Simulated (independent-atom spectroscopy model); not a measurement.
Simulated: specular X-ray reflectivity by Parratt recursion with Névot-Croce roughness and Henke factors; no beam divergence or background; θ is the grazing angle of incidence, not 2θ. Photon energy 8047.8 eV (λ = 1.5406 Å).

Question: A film of Cu lies on InP (density 4.81 g/cm³, roughness 0.26 nm). What thickness, density and surface roughness give this curve?

(θ (°), log₁₀ R): (0.100, -0.01), (0.150, -0.01), (0.200, -0.01), (0.250, -0.02), (0.300, -0.04), (0.350, -0.13), (0.400, -0.29), (0.450, -0.56), (0.500, -0.98), (0.550, -1.58), (0.600, -2.25), (0.650, -2.18), (0.700, -1.97), (0.750, -1.93), (0.800, -2.01), (0.850, -2.19), (0.900, -2.49), (0.950, -2.90), (1.000, -3.31), (1.050, -3.23), (1.100, -2.99), (1.150, -2.87), (1.200, -2.86), (1.250, -2.94), (1.300, -3.11), (1.350, -3.39), (1.400, -3.78), (1.450, -4.07), (1.500, -3.90), (1.550, -3.67), (1.600, -3.54), (1.650, -3.52), (1.700, -3.58), (1.750, -3.74), (1.800, -4.00), (1.850, -4.37), (1.900, -4.67), (1.950, -4.51), (2.000, -4.25), (2.050, -4.11), (2.100, -4.06), (2.150, -4.11), (2.200, -4.25), (2.250, -4.49), (2.300, -4.84), (2.350, -5.18), (2.400, -5.07), (2.450, -4.79), (2.500, -4.62), (2.550, -4.56), (2.600, -4.58), (2.650, -4.70), (2.700, -4.91), (2.750, -5.24), (2.800, -5.63), (2.850, -5.62), (2.900, -5.32), (2.950, -5.12), (3.000, -5.02), (3.050, -5.03)

Answer: The curve was made with thickness 9.47 nm, density 8.85 g/cm³ and roughness 0.28 nm. In a fit the fringe spacing fixes the thickness, the fringe contrast, and the critical angle where the film's is the higher one, the density, and the decay at high angle the roughness. Three successive clear minima on this grid, from 1.9° to 2.8°, give λ/(2Δsin θ) ≈ 9.8 nm without a refraction correction.
